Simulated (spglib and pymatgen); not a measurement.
```cif
data_F8Rb4Zn2
_chemical_formula_sum 'Rb4 Zn2 F8'
_space_group_name_H-M_alt 'I4/mmm'
_space_group_IT_number 139
_space_group_name_Hall '-I 4 2'
_cell_length_a 4.12281
_cell_length_b 4.12281
_cell_length_c 13.68254
_cell_angle_alpha 90.000
_cell_angle_beta 90.000
_cell_angle_gamma 90.000
loop_
_atom_site_label
_atom_site_type_symbol
_atom_site_symmetry_multiplicity
_atom_site_Wyckoff_symbol
_atom_site_fract_x
_atom_site_fract_y
_atom_site_fract_z
_atom_site_occupancy
Rb1 Rb 4 e 0.00000 0.00000 0.35299 1
Zn1 Zn 2 a 0.00000 0.00000 0.00000 1
F1 F 4 e 0.00000 0.00000 0.14774 1
F2 F 4 c 0.00000 0.50000 0.00000 1
```

Decompose the zone-centre vibrations into irreducible representations and say which are IR or Raman active.

Point group 4/mmm, 7 atoms in the primitive cell, 21 modes. Γ = 2A1g + 2Eg + 4A2u + B2u + 5Eu. Acoustic: A2u + Eu. IR active: 3A2u + 4Eu. Raman active: 2A1g + 2Eg. Silent: B2u. (Labels as in phonopy's character tables, standard setting.)

Coordinates from mp-1025286 of the Materials Project (computed, not measured). (spglib and pymatgen; tolerance 0.01 Å.)
